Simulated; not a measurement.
SrRuO3 (cubic perovskite, Pm-3m), PBE (plane waves, PAW), all energies at zero smearing, with the estimated change up to a 700 eV cutoff added, with one set of potentials and settings (totals compare only within such a set). Cell of 5 atoms (1 Sr, 1 Ru, 3 O): -11126.578 eV.

```tsv
element	reference phase	E (eV/atom)
Sr	C2/m, 3 atoms in the cell	-3544.2201
Ru	P6_3/mmc, 2 atoms in the cell	-5878.6876
O	C2/m, 4 atoms in the cell, spin-polarised	-565.0000
```

Formation energy per atom, worked out: (-11126.578 − 1×(-3544.2201) − 1×(-5878.6876) − 3×(-565.0000))/5 = -1.734 eV/atom (-167 kJ per mol of atoms), at 0 K, without zero-point energy or fitted corrections.

The workflow started from a Materials Project entry (that database holds measured and hypothetical structures alike); the Crystallography Open Database copy checked does not list it. COD files the formula under space group No. 62, so this cell is another polymorph or a model. Its standing as an ambient phase is unchecked. The PBE relaxation kept the symmetry of its start; its stability against distortions is not shown here. The final state is ferromagnetic, chosen from 4 collinear starts compared on coarse meshes (ties went to the first, and starts can fall back to one state), not a proven ground state. No Hubbard U is applied. The references are the lowest solids computed at this level, not always the standard phases (solids in place of the gases).

Potentials: the later of the program's two PAW sets.
